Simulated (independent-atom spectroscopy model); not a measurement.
Calculated: specular X-ray reflectivity by Parratt recursion with Névot-Croce roughness and Henke factors; no beam divergence or background; θ is the grazing angle of incidence, not 2θ. Photon energy 17479.3 eV (λ = 0.7093 Å).

Task: A film of TaN lies on SrTiO₃ (density 5.12 g/cm³, roughness 0.41 nm). What thickness, density and surface roughness give this curve?

```tsv
θ (°)	log₁₀ R
0.06	-0.02
0.07	-0.03
0.08	-0.03
0.09	-0.03
0.1	-0.04
0.11	-0.04
0.12	-0.05
0.13	-0.06
0.14	-0.06
0.15	-0.07
0.16	-0.08
0.17	-0.10
0.18	-0.12
0.19	-0.15
0.2	-0.20
0.21	-0.33
0.22	-0.54
0.23	-0.76
0.24	-0.95
0.25	-0.96
0.26	-1.27
0.27	-1.34
0.28	-1.24
0.29	-1.47
0.3	-1.78
0.31	-1.59
0.32	-1.55
0.33	-1.83
0.34	-2.13
0.35	-1.88
0.36	-1.80
0.37	-2.02
0.38	-2.41
0.39	-2.24
0.4	-2.04
0.41	-2.13
0.42	-2.50
0.43	-2.66
0.44	-2.35
0.45	-2.26
```

Result: The curve was made with thickness 38.4 nm, density 12.25 g/cm³ and roughness 0.34 nm. In a fit the fringe spacing fixes the thickness, the fringe contrast, and the critical angle where the film's is the higher one, the density, and the decay at high angle the roughness. Three successive clear minima on this grid, from 0.34° to 0.43°, give λ/(2Δsin θ) ≈ 45 nm without a refraction correction.
